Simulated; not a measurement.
# Property card for O

O:
```
CELL_PARAMETERS angstrom
      2.92618     1.72053     0.00000
     -2.92618     1.72053     0.00000
     -2.30104     0.00000     3.75774
ATOMIC_POSITIONS crystal
  O  0.98145 0.01855 0.85191
  O  0.01855 0.98145 0.14809
```
Starting moments (μB, in the order of the atoms O O): 1.0 1.0.

Space group C2/m (No. 12), α-O2; conventional cell a = 5.852 Å, b = 3.441 Å, c = 4.406 Å, α = 90.00°, β = 121.48°, γ = 90.00°.

Method: DFT-r²SCAN with PAW potentials. Structure relaxed to zero pressure with the same functional. Other levels are named where they apply.

Cell and energy:

Volume per atom: 18.92 Å³
Density: 1.40 g/cm³

Electronic structure:

Band gap: 2.50 eV (indirect)
Valence-band maximum: at Y2 (k = 0.500, 0.500, 0.000)
Conduction-band minimum: at L2 (k = 0.000, 0.500, 0.500) (2 equivalent valleys)
Smallest direct gap on the standard path: 2.70 eV

Magnetism:

* **Magnetic order**: ferromagnetic
* **Net moment**: 1.00 μB per atom

The r²SCAN relaxation kept the symmetry of its start. Magnetic state: ferromagnetic, chosen from 5 collinear starts compared on coarse meshes (ties went to the first, and starts can fall back to one state), not a proven ground state; one antiferromagnetic start was nearly degenerate with it and marginally lower in energy. Textbook magnetic order: antiferromagnetic. The substance is a gas or liquid at ambient conditions; this is its low-temperature solid. Other orbital occupations within this spin state were not tried. No Hubbard U is applied. A crystal of weakly bound units computed without a dispersion correction: the cell and the soft elastic constants depend strongly on that.

Potentials: the later of the program's two PAW sets.
